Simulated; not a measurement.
InAs:
```
CELL_PARAMETERS angstrom
      3.50586     0.00000     0.00000
      0.00000     3.50586     0.00000
      0.00000     0.00000     3.50586
ATOMIC_POSITIONS crystal
  In 0.00000 0.00000 0.00000
  As 0.50000 0.50000 0.50000
```

Relaxed with PBEsol. Special points in fractions of this cell's reciprocal vectors: Γ (0.000, 0.000, 0.000); X (0.000, 0.500, 0.000); M (0.500, 0.500, 0.000); R (0.500, 0.500, 0.500).

Question: List the band energies nearest the Fermi level at these points for plane-wave PAW PBEsol.

Answer: In eV from the Fermi level; about four levels below and three above (degenerate sets whole), none deeper than 8.9 eV; … stands for higher levels left out; points with the same levels are listed once.

| k | below | above |
|---|---|---|
| Γ | -2.18 -0.82 -0.82 -0.82 | 4.86 4.86 … |
| X | -7.60 | 1.00 1.00 2.20 |
| M | -4.90 -4.90 -3.94 | 1.49 6.56 6.56 |
| R | -1.20 -0.28 -0.28 -0.28 | … |

Space group Pm-3m (CsCl type). The cell is a constructed one: a structure type filled with these elements; neither database checked (COD, Materials Project) lists it. It is not the phase usual at ambient conditions (space group No. 216). Symmetry was held in the PBEsol relaxation; of distortions, only those at the zone centre were tested. Spin–orbit coupling is left out wherever it is not named.

Potentials: the earlier of the program's two PAW sets. The files were generated under PBE; for other functionals the program regenerates the frozen cores, and for LDA and PBEsol the local potential too.
